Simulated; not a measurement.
Te$_{2}$Pt:
```cif
data_PtTe2
_chemical_formula_sum 'Te2 Pt1'
_space_group_name_H-M_alt 'P 1'
_space_group_IT_number 1
_cell_length_a 4.04341
_cell_length_b 4.04341
_cell_length_c 5.31991
_cell_angle_alpha 90.000
_cell_angle_beta 90.000
_cell_angle_gamma 120.000
loop_
_space_group_symop_operation_xyz
  'x, y, z'
loop_
_atom_site_label
_atom_site_type_symbol
_atom_site_fract_x
_atom_site_fract_y
_atom_site_fract_z
_atom_site_occupancy
Te1 Te 0.33333 0.66667 0.25592 1
Te2 Te 0.66667 0.33333 0.74408 1
Pt1 Pt 0.00000 0.00000 0.00000 1
```

This is the r²SCAN+D4-relaxed structure.

Question: All from plane-wave PAW r²SCAN+D4, unless another level is named. Give the electronic character.

Answer: metallic (no gap).

Question: And the density of states at the Fermi level?

Answer: 0.38 states/eV per atom (mean over ±0.08 eV).

Question: Predict the formation energy from the elements (no fitted shifts).

Answer: -0.43 eV/atom.

Space group P-3m1. Symmetry was held in the r²SCAN+D4 relaxation; of distortions, only those at the zone centre were tested. The run is not spin-polarised. The references are the lowest solids computed at this level, not always the standard phases. Spin–orbit coupling is left out wherever it is not named.

Potentials: the later of the program's two PAW sets.
